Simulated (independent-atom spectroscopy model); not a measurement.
# X-ray fluorescence of HfAl₈Fe₄

Material: HfAl₈Fe₄, density 5.598 g/cm³ (from a DFT-relaxed cell). Calculated with the Sherman equation for a thick sample under monochromatic light: primary fluorescence only, ideal detector. Only a fixed set of main lines is modelled (Kα, Kβ; from Sc Lℓ, Lη, Lα, Lβ1-4,6,15, Lγ1-3; from Gd Mα and Mβ, which are rough), and Siegbahn partners within 80 eV are merged at their weighted mean. Lines under 1 keV or 0.3 % are left out.

Conditions: 17.479 keV photons, incidence 45°, take-off 45° from the surface.

| energy (keV) | assignment | relative intensity | depth (μm) |
| --- | --- | --- | --- |
| 1.645 | Hf Mα1,2 | 0.67 | 0.49 |
| 6.400 | Fe Kα1,2 | 100.0 | 7.1 |
| 6.960 | Hf Lℓ | 2.9 | 8.3 |
| 7.058 | Fe Kβ1,3 | 16.3 | 8.6 |
| 7.893 | Hf Lα1,2 | 44.2 | 5.7 |
| 8.139 | Hf Lη | 0.78 | 6.1 |
| 8.905 | Hf Lβ4 | 6.0 | 7.4 |
| 9.023 | Hf Lβ6 | 0.63 | 7.6 |
| 9.023 | Hf Lβ1 | 36.6 | 7.6 |
| 9.163 | Hf Lβ3 | 8.2 | 7.8 |
| 9.346 | Hf Lβ2,15 | 10.8 | 8.1 |
| 10.516 | Hf Lγ1 | 7.0 | 7.9 |
| 10.866 | Hf Lγ2,3 | 3.5 | 7.4 |

The depth is the 1/e sampling depth of each line in this geometry.

No peak is listed for Al: its lines are not excited, lie outside the range or fall under the cut.
